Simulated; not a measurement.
Cs2RbInF6 in space group Fm-3m (No. 225; Cs on 8c, Rb on 4b, In on 4a, F on 24e) at seven volumes, r²SCAN in a plane-wave PAW code, atoms relaxed at each in a fixed cubic cell. One row is withheld.

```csv
V (Å³/atom),P (GPa),gap on the k-mesh (eV)
19.285,4.34,6.65
19.921,2.59,6.56
20.557,1.16,6.47
21.193,0.00,6.38
21.828,-0.96,6.29
22.464,?,?
23.100,-2.35,6.13
```

### Question
Fit the shown pressures and predict the withheld one.

### Answer
Third-order Birch–Murnaghan: P = (3/2)B₀(x^(7/2) − x^(5/2))[1 + (3/4)(B′ − 4)(x − 1)] with x = (V₀/V)^(2/3). Least squares on the six rows gives V₀ = 21.190 Å³/atom, B₀ = 35.05 GPa, B′ = 5.82. At V = 22.464, x = 0.9618 and P = -1.73 GPa. The run itself gave -1.73 GPa.

### Question
Do the same for the gap.

### Answer
A parabola in y = ln(V/V₀) gives E_g = 6.38 + (-2.9)y + (0)y² eV; at y = 0.0584 that is 6.21 eV. The run gave 6.21 eV.

The workflow started from a Materials Project entry (that database holds measured and hypothetical structures alike); the Crystallography Open Database copy checked does not list it. Whether it is the stable phase at ambient conditions was not checked. The r²SCAN relaxation kept the symmetry of its start; whether a distortion lowers the energy is not shown. Scalar-relativistic: spin–orbit coupling is off unless named, which matters more the heavier the elements.

Potentials: the later of the program's two PAW sets.
